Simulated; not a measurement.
The relaxed structure here is a generated cell of Pb: the first start was made by a random draw of sites in a space group, and the end was not matched to a known phase here, so it may be hypothetical. Known forms of Pb include space group No. 225.

A relaxed structure of Pb. Method: r2SCAN (plane waves to 500 eV, PAW, scalar-relativistic).

```xyz
1
Lattice="3.2138 0.0000 0.0000 0.0000 3.2138 0.0000 0.0000 0.0000 3.2138" Properties=species:S:1:pos:R:3 pbc="T T T"
Pb     1.6069     1.6069     1.6069
```

### Question
Find the space group and the Wyckoff positions (tolerance 0.01 Å).

### Answer
Space group Pm-3m (No. 221); a = b = c = 3.214 Å, α = β = γ = 90.00°

```
atom  site  symmetry       x       y       z
----  ----  --------  ------  ------  ------
Pb      1b      m-3m  0.5000  0.5000  0.5000
```

This is the AFLOW prototype A_cP1_221_a (A_h).

### Question
Give the shortest distances between elements (the closest pairs, up to four, under 3.6 Å).

### Answer
Pb–Pb 3.21 Å.

- Volume per atom: 33.19 Å³
- Band gap: no gap (metallic)
- Density of states at the Fermi level: about 0.56 states/eV/atom (0.05 eV Fermi–Dirac broadening, 14×14×14 k-mesh)

No spin polarisation in the result.

The run could not lose the symmetry of its start: the end is stationary, and may be a saddle point rather than a minimum.
